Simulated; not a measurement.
## MgBe2S4: balancing the decomposition

All numbers below come from DFT PBE+D3(BJ), scalar-relativistic, plane waves, PAW. Settings: cutoff 420 eV, Γ-centred meshes spaced at most about 0.3 Å⁻¹, and about 0.25 Å⁻¹ or finer for metals (2π included), Gaussian smearing. No spin polarisation.

The zero of energy is the elements' standard structures at the same level; no fitted shifts are applied.

All energies are static (0 K, no zero-point motion).

A trial structure of MgBe2S4 (reached from: Mg between sheets of the MnI2 type, stage 2; relaxed: space group P-3m1 (No. 164), a = 3.385 Å, c = 10.986 Å) has a formation energy of -0.557 eV/atom. At its composition the lowest mixture among the elements and 4 reference phases computed alike (others may be missing) consists of these:

```csv
phase,source,ΔE_f (eV/atom)
S (solid),element,0.000
BeS (F-43m),Materials Project,-1.093
MgS (Fm-3m),Materials Project,-1.557
```

Task: Write the balanced decomposition and find its energy per atom, per formula unit and per mole of formula units.

Result: Balancing Mg, Be and S gives MgBe2S4 → S + 2 BeS + MgS. The left side holds 7 atoms, and the products take 1/7 (S), 4/7 (BeS) and 2/7 (MgS) of them. The mixture therefore lies at 1/7 × (0.000) + 4/7 × (-1.093) + 2/7 × (-1.557) = -1.069 eV/atom. The reaction energy is -1.069 − (-0.557) = -0.512 eV/atom. Times 7 atoms that is -3.584 eV per MgBe2S4, and times 96.485 it is -346 kJ per mole of MgBe2S4. Decomposition is downhill, so the trial structure is unstable against this mixture.
